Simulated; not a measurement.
Consider the following.

TePd:
```cif
data_PdTe
_chemical_formula_sum 'Pd1 Te1'
_space_group_name_H-M_alt 'P 1'
_space_group_IT_number 1
_cell_length_a 3.39232
_cell_length_b 3.39232
_cell_length_c 3.39232
_cell_angle_alpha 90.000
_cell_angle_beta 90.000
_cell_angle_gamma 90.000
loop_
_space_group_symop_operation_xyz
  'x, y, z'
loop_
_atom_site_label
_atom_site_type_symbol
_atom_site_fract_x
_atom_site_fract_y
_atom_site_fract_z
_atom_site_occupancy
Pd1 Pd 0.00000 0.00000 0.00000 1
Te1 Te 0.50000 0.50000 0.50000 1
```

This is the PBEsol-relaxed structure.

### Question
All from PBEsol in a plane-wave PAW code, unless another level is named. Predict the electronic character.

### Answer
metallic (no gap).

### Question
Predict the formation energy from the elements (no fitted shifts).

### Answer
-0.14 eV/atom.

### Question
Next, the density of states at the Fermi level?

### Answer
0.36 states/eV per atom (mean over ±0.08 eV).

### Question
Predict the gap with spin–orbit coupling.

### Answer
none (metallic).

Space group Pm-3m (CsCl type). The cell is a constructed one: a structure type filled with these elements; neither database checked (COD, Materials Project) lists it. COD files the formula under space group No. 194, so this cell is another polymorph or a model. Whether it is the stable phase at ambient conditions was not checked. Symmetry was held in the PBEsol relaxation; of distortions, only those at the zone centre were tested. No spin polarisation was allowed. The references are the lowest solids computed at this level, not always the standard phases. Spin–orbit coupling is left out wherever it is not named.

Potentials: the earlier of the program's two PAW sets. The files were generated under PBE; for other functionals the program regenerates the frozen cores, and for LDA and PBEsol the local potential too.
